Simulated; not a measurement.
Starting cell, hypothetical MoS₂ (fluorite):

```xyz
6
Lattice="0.0000 5.9480 5.9480 2.9740 2.9740 5.9480 2.9740 2.9740 0.0000" Properties=species:S:1:pos:R:3 pbc="T T T"
Mo     0.0000     0.0000     0.0000
Mo     2.9740     5.9480     2.9740
S      1.4870     1.4870     1.4870
S      1.4870     4.4610     4.4610
S      4.4610     4.4610     4.4610
S      4.4610     7.4350     7.4350
```

A phonon eigenvector at X = (0.5, 0.5, 0.0) is frozen into this cell: atom i moves by Q times the vector below, so Q is the largest atomic displacement, in Å. The cell is held. It is one choice among 2 degenerate patterns. (q is in reciprocal vectors of the primitive cell; the cell shown is doubled to hold the pattern.)

```csv
atom,x,y,z
S3,0.000,-1.000,0.000
S4,0.000,1.000,0.000
S5,0.000,1.000,0.000
S6,0.000,-1.000,0.000
```

Atoms not listed stay in place.

Calculation: PBE (plane waves to 420 eV, PAW, scalar-relativistic). k mesh 14×14×14 (Γ-centred), Fermi-Dirac smearing 0.05 eV. With partly filled bands, energies and forces of such displacements shift with the k mesh and the smearing. MoS2 was placed on the fluorite prototype; in this space group it isn't among the measured cells at hand, so it is a hypothetical phase, unless it forms under other conditions; the measured ambient cells at hand have space group No. 194. MoS2 was relaxed with its symmetry unable to fall. Relaxed MoS2 ends ferromagnetic. The magnetic order is the one the run started from; other orders were not tried.

```json
[
 {"Q (Å)": "-0.280", "−dE/dQ from forces (eV/Å)": "5.257"},
 {"Q (Å)": "-0.233", "−dE/dQ from forces (eV/Å)": "4.492"},
 {"Q (Å)": "-0.187", "−dE/dQ from forces (eV/Å)": "3.637"},
 {"Q (Å)": "-0.140", "−dE/dQ from forces (eV/Å)": "2.738"},
 {"Q (Å)": "-0.093", "−dE/dQ from forces (eV/Å)": "1.823"},
 {"Q (Å)": "-0.047", "−dE/dQ from forces (eV/Å)": "0.912"},
 {"Q (Å)": "0.000", "−dE/dQ from forces (eV/Å)": "0.000"},
 {"Q (Å)": "0.047", "−dE/dQ from forces (eV/Å)": "-0.912"},
 {"Q (Å)": "0.093", "−dE/dQ from forces (eV/Å)": "-1.823"},
 {"Q (Å)": "0.140", "−dE/dQ from forces (eV/Å)": "-2.738"},
 {"Q (Å)": "0.187", "−dE/dQ from forces (eV/Å)": "-3.637"},
 {"Q (Å)": "0.233", "−dE/dQ from forces (eV/Å)": "-4.492"},
 {"Q (Å)": "0.280", "−dE/dQ from forces (eV/Å)": "-5.257"}
]
```

Task: What harmonic wavenumber does the curvature at Q = 0 give?

Result: 204 cm⁻¹. E″ = 19.55 eV/Å², M = Σ mᵢ|uᵢ|² = 128.2 u, ν̃ = 521.5·√(|E″|/M).

(For displaced atoms, the force is minus the slope of the energy, and its curvature is a force constant, which sets phonon frequencies.)
